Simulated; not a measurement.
An input:

Input:
```yaml
crystal:
  lattice:
    - [-1.2462475992, 1.2462475992, 1.2462475992]
    - [1.2462475992, -1.2462475992, 1.2462475992]
    - [1.2462475992, 1.2462475992, -1.2462475992]
  atoms:
    - { symbol: Be, position: [0.0, 0.0, 0.0] }
kpoints:
  mp_grid: { grid: [23, 23, 23] }
basis: { xc_grid: 2 }
hamiltonian:
  xc: pbesol
  pseudopotentials: { kind: paw }
scf:
  occupations: { method: gaussian, width: 0.1 }
relax:
  f_tol: 0.002
  max_steps: 60
  cell: { stress_tol: 0.03 }
output: { eigenvalues: true }
```

**Question.** How many symmetry operations and irreducible k-points will the run report?

**Answer.** 48 operations, 364 of 12167 k-points.

**Question.** With a cutoff of 420 eV, how many plane waves at Γ?

**Answer.** 141.

It took roughly 4 core-seconds on shared server cores.

Space group Im-3m (bcc (W type)). The first step of the workflow began from a Materials Project structure, measured or hypothetical; the Crystallography Open Database copy checked does not list it. It is not the phase usual at ambient conditions (space group No. 194). The cell was relaxed with PBEsol under the symmetry of its start; whether a distortion lowers the energy is not shown.

Potentials: the later of the program's two PAW sets.

The program is a plane-wave DFT code.
